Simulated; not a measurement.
C (R-3m), relaxed and computed with several functionals (plane waves, PAW).

```json
[
 {"functional": "LDA", "a (Å)": "2.445", "c (Å)": "20.819", "V (Å³/atom)": "8.98"},
 {"functional": "r²SCAN", "a (Å)": "2.456", "c (Å)": "21.916", "V (Å³/atom)": "9.54"},
 {"functional": "r²SCAN+D4", "a (Å)": "2.453", "c (Å)": "20.903", "V (Å³/atom)": "9.08"}
]
```

Not the usual ambient phase: C, R-3m (C on 6c, C on 6c). Weakly bound layers, chains or molecules computed without a dispersion correction, so cells and soft constants are ill determined: C, R-3m (C on 6c, C on 6c) with LDA; C, R-3m (C on 6c, C on 6c) with r²SCAN. All cells were relaxed under the symmetry of their starts (and spin orders); stability against distortions was not tested throughout.

Potentials: the later of the program's two PAW sets.

The program is a plane-wave DFT code.
